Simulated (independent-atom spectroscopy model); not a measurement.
# X-ray reflectivity of W / Si₃N₄ / MgO / GaAs

Simulated: specular X-ray reflectivity by Parratt recursion with Névot-Croce roughness and Henke factors; no beam divergence or background; θ is the grazing angle of incidence, not 2θ. Photon energy 17479.3 eV; layers from the top.

| layer | density (g/cm³) | thickness (nm) | roughness of its top (nm) |
| --- | --- | --- | --- |
| W | 16.5 | 21.9 | 0.27 |
| Si₃N₄ | 2.93 | 54 | 0.36 |
| MgO | 3.23 | 7.82 | 0.37 |
| GaAs | 5.32 | substrate | 0.36 |

(θ (°), log₁₀ R): (0.060, -0.02), (0.070, -0.02), (0.080, -0.03), (0.090, -0.03), (0.100, -0.04), (0.110, -0.04), (0.120, -0.05), (0.130, -0.05), (0.140, -0.06), (0.150, -0.06), (0.160, -0.07), (0.170, -0.08), (0.180, -0.09), (0.190, -0.10), (0.200, -0.12), (0.210, -0.14), (0.220, -0.17), (0.230, -0.22), (0.240, -0.31), (0.250, -0.53), (0.260, -0.78), (0.270, -0.77), (0.280, -0.81), (0.290, -1.02), (0.300, -1.43), (0.310, -1.51), (0.320, -1.34), (0.330, -1.21), (0.340, -1.28), (0.350, -1.51), (0.360, -1.85), (0.370, -2.23), (0.380, -1.95), (0.390, -1.73), (0.400, -1.60), (0.410, -1.70), (0.420, -1.82), (0.430, -2.22), (0.440, -2.58), (0.450, -2.64), (0.460, -2.20), (0.470, -2.04), (0.480, -2.00), (0.490, -2.01), (0.500, -2.29), (0.510, -2.52), (0.520, -3.11), (0.530, -2.90), (0.540, -2.64), (0.550, -2.40)

The reflectivity stays below one half from 0.24° on. Away from its ends the grid shows 4 minima deeper than 0.02 in log₁₀ R, and log₁₀ R is -2.4 at 0.55°. Above the critical angle this step would barely resolve the fastest fringes.
